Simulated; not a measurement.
Input:

Input:
```yaml
crystal:
  lattice:
    - [4.2185459121, 0.0, 0.0]
    - [-2.109272956, 3.6533679269, 0.0]
    - [0.0, 0.0, 5.5865069338]
  atoms:
    - { symbol: Bi, position: [0.3333333333, 0.6666666667, 0.25] }
    - { symbol: Bi, position: [0.6666666667, 0.3333333333, 0.75] }
    - { symbol: Pd, position: [0.0, 0.0, 0.5] }
    - { symbol: Pd, position: [0.0, 0.0, 0.0] }
kpoints:
  mp_grid: { grid: [11, 11, 8] }
  band_path:
    path:
      - [[0.0, 0.0, 0.0], [0.5, 0.0, 0.0], [0.3333333333, 0.3333333333, 0.0], [0.0, 0.0, 0.0], [0.0, 0.0, 0.5], [0.5, 0.0, 0.5], [0.3333333333, 0.3333333333, 0.5], [0.0, 0.0, 0.5]]  # Γ-M-K-Γ-A-L-H-A
      - [[0.5, 0.0, 0.5], [0.5, 0.0, 0.0]]  # L-M
      - [[0.3333333333, 0.3333333333, 0.5], [0.3333333333, 0.3333333333, 0.0]]  # H-K
    npoints: 12
basis: { xc_grid: 2 }
hamiltonian:
  xc: lda
  pseudopotentials: { kind: paw }
scf:
  n_extra_bands: 8
  convergence: { dr2_threshold: 0.0000000001 }
  occupations: { method: gaussian, width: 0.1 }
checkpoint: { write: metal.run }
output:
  forces: true
  stress: true
  eigenvalues: true
  cutoff_correction: 700 eV
  dos:
    e_range: [-15.0, 12.0]
    de: 0.05
    nscf_kmesh: { grid: [17, 17, 11] }
    projected: { site_lists: { cell: [Bi, Pd] } }
```

Output (shortened):

```
Pseudopotential: Bi, paw, valence charge 15
Pseudopotential: Pd, paw, valence charge 18
Functional definition: SPW92
Crystal: 4 atoms, lattice volume = 86.099 Å³
Basis set: ecut = 420 eV, 1657 PW (Γ), exchange–correlation on 60×60×80 points (8 copies of the dense FFT grid, shifted against one another)
Bands: 41, of which v1, the nominal top of the filled ones, is band 33 counted from 1 (32 counted from 0)
Symmetry: 24 space group operations
Space group: P63/mmc (ITA 194), of the structure as read, at distance tolerance 4.4e-5 Å
k-points: 80 of 968
SCF iter   1: F=—  HF=-37862.232177 eV  |F-HF|=—  |Δ(HF+E_count)|=         —  Δρ=9.11e-3  dr2=7.11e-2  ethr=1.77e-3  ⟨swp⟩=6.7  Hψ=13277  notcnv=0  defer=43
preconditioner: auto → LDOS
SCF iter   2: F=—  HF=-37862.233545 eV  |F-HF|=—  |Δ(HF+E_count)|=   1.37e-3  Δρ=8.57e-3  dr2=6.20e-2  ethr=1.08e-4  ⟨swp⟩=2.0  Hψ=6810  notcnv=0  defer=219
SCF iter   3: F=—  HF=-37862.219525 eV  |F-HF|=—  |Δ(HF+E_count)|=   1.40e-2  Δρ=7.61e-4  dr2=3.45e-4  ethr=9.39e-5  ⟨swp⟩=2.0  Hψ=4266  notcnv=0  defer=219
SCF iter   4: F=—  HF=-37862.219515 eV  |F-HF|=—  |Δ(HF+E_count)|=   1.07e-5  Δρ=7.57e-5  dr2=2.09e-6  ethr=5.23e-7  ⟨swp⟩=2.0  Hψ=4341  notcnv=0  defer=219
SCF iter   5: F=—  HF=-37862.219524 eV  |F-HF|=—  |Δ(HF+E_count)|=   9.12e-6  Δρ=8.10e-6  dr2=2.79e-8  ethr=3.17e-9  ⟨swp⟩=2.4  Hψ=5508  notcnv=0  defer=219
SCF iter   6: F=—  HF=-37862.219524 eV  |F-HF|=—  |Δ(HF+E_count)|=  7.28e-12  Δρ=1.79e-6  dr2=1.52e-9  ethr=4.23e-11  ⟨swp⟩=2.0  Hψ=5592  notcnv=0  defer=219
SCF iter   7: F=-37862.219524 eV  HF=-37862.219524 eV  |F-HF|=1.46e-11  |Δ(HF+E_count)|=  2.33e-10  Δρ=2.55e-7  dr2=4.63e-11  ethr=1.00e-12  ⟨swp⟩=10.2  Hψ=16383  notcnv=0
SCF 1 converged in 7 iterations: F = -37862.219524 eV  dr2 = 4.63e-11
NSCF: frozen V_eff on 111 k-points
NSCF: frozen V_eff on 198 k-points
SCF converged after 7 iterations
Free energy (F): -37862.219524 eV
Harris-Foulkes:  -37862.219524 eV  (|F-HF|=1.46e-11)
Internal energy: -37862.211956 eV  (E = F + TS)
E sigma→0 (E₀):  -37862.215740 eV
Entropy (-TS):   -0.007568 eV (-1.892 meV/atom)
Estimated correction to a cutoff of 700 eV: -0.006311 eV
Fermi energy:    15.212230 eV
--- Per-component energies (eV) ---
  E_band       = -517.015014
  E_kinetic    = 1642.374387
  E_local      = -7359.789310  (includes V_loc(G=0)·N_el)
  E_nonlocal   = 1575.601335
  E_hartree    = 2794.017339
  E_xc         = -638.467118
  E_vxc        = -714.954316  (∫ρ·V_xc dr)
  E_paw        = -27955.619237  (= ΣΔE_a)
  E_vpaw       = -1248.281165  (= ΣTr[D̂ρ^β])
  E_aug_tail   = -0.000652  (compensation charges beyond the density's cutoff)
  E_ewald      = -7921.680398
  E_core_change = 1.351698  (= ΣΔE_core)
  E_smearing   = -0.007568  (= −TS)
  E_closure    = 0.000000  (closes the sum)
  Σ components = -37862.219524   (vs F -37862.219524, Δ=0.00e0)
  [band-id]    e_kinetic+e_local+e_nonlocal+2·e_hartree+e_vxc+e_vpaw+e_augmentation_tail = -517.015042   (vs E_band -517.015014, Δ=-2.86e-5)
--- Forces (eV/Å), atoms counted from 1 ---
  atom   1  Bi     0.00000000     0.00000000     0.00000000
  atom   2  Bi     0.00000000     0.00000000     0.00000000
  atom   3  Pd     0.00000000     0.00000000     0.00000000
  atom   4  Pd     0.00000000     0.00000000     0.00000000
  max |Σ_I F_I| component: 4.63e-18 eV/Å
--- Stress (GPa, compression-positive) ---
       -0.001691       0.000000       0.000000
        0.000000      -0.001691       0.000000
        0.000000       0.000000       0.003007
  P = ⅓ Tr σ = -0.0001 GPa (-0.001 kbar)
--- Band table (eV; the first three rows and the last of 80) ---
  k-point 0: bands = ["-69.1954", "-69.1799", "-35.0867", "-35.0260", "-35.0260", "-35.0073", "-35.0073", "-34.8941", "-7.5521", "-7.5521", "-7.5074", "-7.5074", "-7.4998", "-7.4972", "-7.4972", "-7.4798", "-7.4586", "-7.4586", "2.1700", "4.9909", "9.5124", …
  k-point 1: bands = ["-69.1948", "-69.1805", "-35.0794", "-35.0253", "-35.0253", "-35.0080", "-35.0080", "-34.9015", "-7.5502", "-7.5502", "-7.5089", "-7.5089", "-7.4989", "-7.4960", "-7.4960", "-7.4805", "-7.4604", "-7.4604", "2.2390", "4.7914", "9.7806", …
  k-point 2: bands = ["-69.1931", "-69.1822", "-35.0587", "-35.0233", "-35.0233", "-35.0101", "-35.0101", "-34.9226", "-7.5448", "-7.5448", "-7.5131", "-7.5131", "-7.4965", "-7.4925", "-7.4925", "-7.4823", "-7.4653", "-7.4653", "2.4438", "4.3159", "10.4319", …
  k-point 79: bands = ["-69.1876", "-69.1876", "-35.0180", "-35.0180", "-35.0175", "-35.0175", "-34.9907", "-34.9907", "-7.5287", "-7.5287", "-7.5117", "-7.5117", "-7.4924", "-7.4924", "-7.4844", "-7.4844", "-7.4552", "-7.4552", "4.1356", "4.1356", "10.1341", …
```

Cost: around 60 core-seconds (rough) on shared cores.

Space group P6_3/mmc (NiAs type). The first step of the workflow began from a Materials Project structure, measured or hypothetical; the Crystallography Open Database files this formula in space group No. 194, but the cells were not matched. Whether it is the stable phase at ambient conditions was not checked. The LDA relaxation kept the symmetry of its start; of distortions, only those at the zone centre were tested. The run is not spin-polarised. Scalar-relativistic: spin–orbit coupling is off unless named, which matters more the heavier the elements.

Potentials: the later of the program's two PAW sets.

The program is a plane-wave DFT code.
